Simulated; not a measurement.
AlN:
```yaml
crystal:
  lattice:
    - [0.00000, 2.18475, 2.18475]
    - [2.18475, 0.00000, 2.18475]
    - [2.18475, 2.18475, 0.00000]
  atoms:
    - { symbol: Al, position: [0.00000, 0.00000, 0.00000] }
    - { symbol: N, position: [0.25000, 0.25000, 0.25000] }
```

Relaxed with r²SCAN.

### Question
Give charges and volumes of the independent atoms from Bader basins, plane-wave PAW r²SCAN.

### Answer


```json
[
 {"atom": "Al1", "Bader charge (e)": "+2.48", "Bader volume (Å³)": "3.8"},
 {"atom": "N2", "Bader charge (e)": "-2.48", "Bader volume (Å³)": "17.1"}
]
```

Space group F-43m (zinc blende). The r²SCAN relaxation kept the symmetry of its start; phonons on a q-mesh show no instability.

Potentials: the earlier of the program's two PAW sets. The files were generated under PBE; for other functionals the program regenerates the frozen cores, and for LDA and PBEsol the local potential too.
